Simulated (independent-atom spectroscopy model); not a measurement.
X-ray reflectivity of C / ZrN / Si

Simulated: specular X-ray reflectivity by Parratt recursion with Névot-Croce roughness and Henke factors; no beam divergence or background; θ is the grazing angle of incidence, not 2θ. Photon energy 10000 eV; layers from the top.

| layer | density (g/cm³) | thickness (nm) | roughness of its top (nm) |
| --- | --- | --- | --- |
| C | 2.07 | 15.9 | 0.44 |
| ZrN | 6.25 | 4.24 | 0.93 |
| Si | 2.33 | substrate | 0.17 |

| θ (°) | log₁₀ R |
| --- | --- |
| 0.09 | 0.00 |
| 0.13 | 0.00 |
| 0.17 | -0.01 |
| 0.21 | -0.43 |
| 0.25 | -0.95 |
| 0.29 | -0.81 |
| 0.33 | -1.03 |
| 0.37 | -1.53 |
| 0.41 | -1.77 |
| 0.45 | -1.65 |
| 0.49 | -1.75 |
| 0.53 | -2.14 |
| 0.57 | -2.70 |
| 0.61 | -2.63 |
| 0.65 | -2.56 |
| 0.69 | -2.84 |
| 0.73 | -3.67 |
| 0.77 | -3.95 |
| 0.81 | -3.46 |
| 0.85 | -3.65 |
| 0.89 | -4.84 |
| 0.93 | -4.17 |
| 0.97 | -3.69 |
| 1.01 | -3.78 |
| 1.05 | -4.35 |
| 1.09 | -4.35 |
| 1.13 | -3.88 |
| 1.17 | -3.84 |
| 1.21 | -4.16 |
| 1.25 | -4.64 |
| 1.29 | -4.31 |
| 1.33 | -4.12 |
| 1.37 | -4.29 |
| 1.41 | -4.81 |
| 1.45 | -4.83 |
| 1.49 | -4.49 |
| 1.53 | -4.52 |
| 1.57 | -4.90 |
| 1.61 | -5.21 |
| 1.65 | -4.83 |
| 1.69 | -4.73 |
| 1.73 | -4.95 |
| 1.77 | -5.34 |
| 1.81 | -5.14 |
| 1.85 | -4.94 |
| 1.89 | -5.03 |
| 1.93 | -5.36 |
| 1.97 | -5.41 |
| 2.01 | -5.18 |
| 2.05 | -5.17 |

The reflectivity stays below one half from 0.21° on. Away from its ends the grid shows 11 minima deeper than 0.02 in log₁₀ R, and log₁₀ R is -5.2 at 2.05°.
